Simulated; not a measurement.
Relaxed-ion elastic tensor of CaF2 in space group Pnma (No. 62; Ca on 4c, F on 4c, F on 4c) in GPa (Voigt order), the unnamed program at the PBEsol level (PAW); density 3.54 g/cm³, 12.19 Å³ per atom.

```tsv
	1	2	3	4	5	6
1	146	45.5	55.6	0.0	0.0	0.0
2	45.5	117	46.7	0.0	0.0	0.0
3	55.6	46.7	142	0.0	0.0	0.0
4	0.0	0.0	0.0	12.8	0.0	0.0
5	0.0	0.0	0.0	0.0	33.7	0.0
6	0.0	0.0	0.0	0.0	0.0	46.0
```

Task: Is the crystal mechanically stable?

Result: Yes: the smallest eigenvalue of C is 12.8 GPa.

Task: Work out the Voigt, Reuss and Hill averages.

Result: K_V = 77.9, K_R = 76.7, K_H = 77.3; G_V = 35.7, G_R = 28.4, G_H = 32.0 GPa.

Task: Give Young's modulus, Poisson's ratio, Pugh's ratio and the universal anisotropy index.

Result: E = 9KG/(3K + G) = 84.4 GPa; ν = 0.32; K/G = 2.41 (ductile by the Pugh limit of 1.75); A_U = 5G_V/G_R + K_V/K_R − 6 = 1.30.

Task: Estimate the sound speeds and the Debye temperature.

Result: v_l = √((K + 4G/3)/ρ) = 5820 m/s, v_t = √(G/ρ) = 3010 m/s, mean 3370 m/s; Θ = (h/k)(3n/4πV)^(1/3) v_m = 435 K.

Task: Solve the Christoffel equation for the three sound speeds along x, y, z.

Result: Eigenvalues of C_ijkl n_j n_l equal ρv². In km/s, slowest first: x 3.08, 3.60, 6.42; y 1.90, 3.60, 5.75; z 1.90, 3.08, 6.33.

Task: How much does each axis shrink under pressure?

Result: Linear compressibilities β_i = Σ_j S_ij (j = 1 to 3): x 3.7, y 5.6, z 3.8 per TPa.

The workflow started from a Materials Project entry (that database holds measured and hypothetical structures alike); the Crystallography Open Database copy checked does not list it. It is not the phase usual at ambient conditions (space group No. 225). The cell was relaxed with PBEsol under the symmetry of its start; phonons on a q-mesh show no instability.

Potentials: the later of the program's two PAW sets.
